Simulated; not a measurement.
AlBN$_{2}$ (chalcopyrite), relaxed with PBE (plane waves, PAW): a = b = 4.104 Å, c = 7.685 Å, α = β = γ = 90.00°.

| Quantity | Result |
|---|---|
| gap (eV) | 2.89 |
| ΔH_f (eV/atom) | -1.03 |
| B₀ by P(V) fit (GPa) | 258 |
| electron conductivity mass (mₑ) | 0.38 |

The same phase is relaxed and computed with PBEsol in the same code. What are the cell and these values now?

a = b = 4.0875 Å, c = 7.6172 Å, α = β = γ = 90.00°.

gap (eV): 2.69
ΔH_f (eV/atom): -1.17
B₀ by P(V) fit (GPa): 268
electron conductivity mass (mₑ): 0.37

Typed or built starts, not in the databases checked: AlBN2, chalcopyrite. All cells were relaxed under the symmetry of their starts (and spin orders); stability against distortions was not tested throughout.

Potentials: the earlier of the program's two PAW sets. The files were generated under PBE; for other functionals the program regenerates the frozen cores, and for LDA and PBEsol the local potential too.

The program is a plane-wave DFT code.

Formation energies count from the lowest solids of the elements computed at the same level, not from gases.
